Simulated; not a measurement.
Crystals of one structure type (Cu3Au type) and one family of elements, relaxed and computed with an electronic-structure code at the PBEsol level (PAW).

| crystal | K_Hill (GPa) | G_Hill (GPa) |
|---|---|---|
| YPd3 | 147 | 62.3 |
| ScPd3 | 168 | ? |
| YPt3 | 197 | 86.4 |
| ScPt3 | 228 | 109 |

Problem. Fit a straight line to ln G against ln K and predict the withheld value.

Solution. Least squares on the 3 shown rows: ln G = 1.25 × ln K + (-2.115), with a scatter of 2 %. For ScPd3 this gives 73.0. The run itself gave 70.6, a little below the line. With three points and two fitted parameters, the scatter understates the line's uncertainty, so this miss doesn't mark ScPd3 as a special case.

Standing as an ambient phase not checked: YPd3, Cu3Au type; ScPd3, Cu3Au type; YPt3, Cu3Au type; ScPt3, Cu3Au type. All cells were relaxed under the symmetry of their starts (and spin orders); stability against distortions was not tested throughout. Rows with no word on spin ran without spin polarisation. Scalar-relativistic: spin–orbit coupling is off unless named, which matters more the heavier the elements.

Potentials: the later of the program's two PAW sets.
